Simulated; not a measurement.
# RbSrCl3 (Pm-3m), zone-centre modes

Computed with an electronic-structure code, DFT PBE, scalar-relativistic, plane waves, PAW. Cutoff 420 eV, Γ-centred 4×4×4 k-points, Gaussian smearing of 0.05 eV. No spin polarisation.

Reference structure (relaxed at this level; it needn't be the usual structure):

```
Rb Sr Cl
1.0
     5.69630    0.00000    0.00000
     0.00000    5.69630    0.00000
     0.00000    0.00000    5.69630
Rb Sr Cl
1 1 3
Direct
  0.50000 0.50000 0.50000
  0.00000 0.00000 0.00000
  0.50000 0.00000 0.00000
  0.00000 0.50000 0.00000
  0.00000 0.00000 0.50000
```

Harmonic modes by finite displacements of 0.02 Å, without the LO–TO term.

**Question.** At this geometry, is the structure stable against these modes?

**Answer.** No: 3 modes are unstable, the strongest at 37i cm⁻¹.

**Question.** List the wavenumbers in cm⁻¹.

**Answer.** 37i, 37i, 37i, 0, 0, 0, 12, 12, 12, 78, 78, 78, 227, 227, 227.

Cost: 1 run of about 0.26 core-minutes, on AMD EPYC 7B13 (Zen 3) (shared hosts).